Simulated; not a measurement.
Rb₂Te (anti-fluorite, space group No. 225) under volume change, DFT-PBEsol with PAW potentials, scaled uniformly.

| V (Å³/atom) | E − E(relaxed) (meV/atom) | P (GPa) | gap on the k-mesh (eV) |
|---|---|---|---|
| 45.468 | 19.1 | 1.49 | 2.04 |
| 46.967 | 8.0 | 0.91 | 1.99 |
| 48.466 | 1.9 | 0.42 | 1.95 |
| 49.965 | 0.0 | 0.00 | 1.90 |
| 51.464 | 1.7 | -0.35 | 1.85 |
| 52.963 | 6.4 | -0.65 | 1.81 |
| 54.462 | 13.7 | -0.90 | 1.77 |

Question: What does a third-order Birch–Murnaghan fit give for V₀, B₀ and B′?

Answer: V₀ = 49.96 Å³/atom, B₀ = 12.7 GPa, B′ = 4.5.

Question: How does the gap respond to pressure near equilibrium?

Answer: dE_g/d ln V ≈ -1.5 eV, so dE_g/dP = −(dE_g/d ln V)/B₀ ≈ 120 meV/GPa (for the gap sampled on this mesh).

Space group Fm-3m (anti-fluorite). The first step of the workflow began from a Materials Project structure, measured or hypothetical; the Crystallography Open Database copy checked does not list it. Its standing as an ambient phase is unchecked. The cell was relaxed with PBEsol under the symmetry of its start; its stability against distortions is not shown here. Spin–orbit coupling is left out wherever it is not named.

Potentials: the later of the program's two PAW sets.
